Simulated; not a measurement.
Each is relaxed and computed with an electronic-structure code at the r²SCAN level (PAW). Which is the only one with a gap?
A. Nb2GaC, P6_3/mmc (Nb on 4f, Ga on 2d, C on 2a)
B. Re2C, P6_3/mmc (Re on 4f, C on 2c)
C. Nb2SnC, P6_3/mmc (Nb on 4f, Sn on 2d, C on 2a)
D. LiNbSe2, P6_3/mmc (Li on 2a, Nb on 2b, Se on 4f)

D, LiNbSe2, P6_3/mmc (Li on 2a, Nb on 2b, Se on 4f). LiNbSe2: gap 0.74 eV (indirect); Nb2GaC: metal; Nb2SnC: metal; Re2C: metal. Standing as an ambient phase not checked: LiNbSe2, P6_3/mmc (Li on 2a, Nb on 2b, Se on 4f); Nb2GaC, P6_3/mmc (Nb on 4f, Ga on 2d, C on 2a); Nb2SnC, P6_3/mmc (Nb on 4f, Sn on 2d, C on 2a); Re2C, P6_3/mmc (Re on 4f, C on 2c). All cells were relaxed under the symmetry of their starts (and spin orders); stability against distortions was not tested throughout. Rows with no word on spin ran without spin polarisation. Scalar-relativistic: spin–orbit coupling is off unless named, which matters more the heavier the elements.

Potentials: the later of the program's two PAW sets.
